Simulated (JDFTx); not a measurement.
System: Ti(1 0 -1 0) (P6/mmm bulk; lattice of mp-72, not re-optimised at this level), 1x1 cell of 5 atoms in 5 planes, area 12.91 Å² a face, 5.3 Å between the outermost planes in a cell 21.3 Å high; k mesh 8×6×1, Fermi width 0.01 Ha, no spin polarisation. This isn't the element's usual form at ambient conditions.

Computed with JDFTx (a modified build): PBE, GBRV ultrasoft potentials, plane waves to 20/100 Ha. Vacuum. The outer atoms relax from bulk positions, keeping the cell's symmetry; the lattice is not PBE's own optimum in this code, and that strain can shift the moves by a few hundredths of an ångström. Input:

```
lattice \
  5.3408195625 0.0000000000 0.0000000000 \
  0.0000000000 8.6310780508 0.0000000000 \
  0.0000000000 0.0000000000 40.2511664545
coords-type Lattice
ion Ti 0.5000000000 0.9166666670 -0.1238015110 1
ion Ti 0.5000000000 0.4166666670 -0.0619007560 0
ion Ti 0.0000000000 0.9166666670 0.0000000000 0
ion Ti 0.5000000000 0.4166666670 0.0619007560 0
ion Ti 0.5000000000 0.9166666670 0.1238015110 1
ion-species pseudo/ti_pbe_v1.4.upf
elec-cutoff 20 100
elec-ex-corr gga-PBE
coulomb-interaction Slab 001
coulomb-truncation-embed 0 0 0
kpoint-folding 8 6 1
elec-smearing Fermi 0.01
lcao-params 10
elec-n-bands 42
electronic-scf nIterations 100 energyDiffThreshold 1e-07
ionic-minimize nIterations 10 energyDiffThreshold 1e-5 knormThreshold 4e-4
dump-name vac.$VAR
dump End State Ecomponents EigStats BandEigs Forces ElecDensity IonicPositions Fillings Kpoints Dtot
```

### Question
How far do the free atoms of the upper face move along the normal, and how much energy is released?

### Answer
Ti (atom 5) -0.10 Å (positive: outward). The free energy falls by 0.035 eV per cell, 22 mJ/m².
